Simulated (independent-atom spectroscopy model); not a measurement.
# Simulated characterisation of GdB₂C₂

Density 6.429 g/cm³ (from a DFT-relaxed cell); formula mass 203 g/mol; mass fractions Gd 77.5 %, B 10.7 %, C 11.8 %.

**Electron mean free paths.** Computed with TPP-2M (inelastic) and free-atom Dirac partial waves (elastic, transport); the effective attenuation length for overlayers is L = λ(1 − 0.738 ω) with albedo ω = λ/(λ + λ_tr). The TPP-2M gap parameter is set to 0, which shortens the paths if the solid is an insulator. Both formulas are extrapolated above 2 keV.

TPP-2M valence count per formula unit: 23; free-electron plasmon energy 24.6 eV.

```csv
energy (eV),inelastic λ (nm),elastic (nm),transport (nm),albedo,attenuation length (nm)
100,0.484,0.218,0.866,0.359,0.356
200,0.627,0.341,1.62,0.279,0.498
294,0.777,0.437,2.14,0.267,0.624
1400,2.33,1.19,9.57,0.196,2.00
2000,3.09,1.50,14.8,0.172,2.69
3000,4.27,1.96,25.3,0.144,3.82
8000,9.62,3.80,102,0.086,9.01
```

**X-ray fluorescence.** Calculated with the Sherman equation for a thick sample under monochromatic light: primary fluorescence only, ideal detector. Only a fixed set of main lines is modelled (Kα, Kβ; from Sc Lℓ, Lη, Lα, Lβ1-4,6,15, Lγ1-3; from Gd Mα and Mβ, which are rough), and Siegbahn partners within 80 eV are merged at their weighted mean. Lines under 1 keV or 0.3 % are left out.

Conditions: 22.163 keV photons, incidence 90°, take-off 30° from the surface.

| energy (keV) | assignment | relative intensity | depth (μm) |
| --- | --- | --- | --- |
| 1.185 | Gd Mα1,2 | 0.64 | 0.50 |
| 5.362 | Gd Lℓ | 3.1 | 3.1 |
| 6.050 | Gd Lη | 1.7 | 4.1 |
| 6.054 | Gd Lα1,2 | 100.0 | 4.1 |
| 6.687 | Gd Lβ4 | 20.9 | 5.2 |
| 6.713 | Gd Lβ1 | 81.3 | 5.2 |
| 6.832 | Gd Lβ3 | 31.4 | 5.5 |
| 6.867 | Gd Lβ6 | 1.3 | 5.5 |
| 7.102 | Gd Lβ2,15 | 24.6 | 6.0 |
| 7.790 | Gd Lγ1 | 8.1 | 3.0 |
| 8.098 | Gd Lγ2,3 | 5.8 | 2.4 |

The depth is the 1/e sampling depth of each line in this geometry.

**Photon attenuation.** Calculated by the mixture rule from the Elam, Ravel and Sieber tables (narrow beam).

```tsv
hν (keV)	μ/ρ (cm²/g)	half-value layer (mm)	photo (%)	coherent (%)	incoherent (%)
5	286.4	0.00376	98.3	1.7	0.0
8.18	299.2	0.00360	98.9	1.1	0.0
17.5	48.20	0.0224	96.7	3.1	0.2
59.54	9.330	0.116	95.9	2.8	1.2
122.1	1.466	0.735	87.2	5.3	7.5
150	0.8818	1.22	81.8	6.1	12.0
183	0.5543	1.95	74.9	6.8	18.3
200	0.4557	2.37	71.2	7.1	21.7
661.7	0.08289	13.0	17.8	4.0	78.2
```
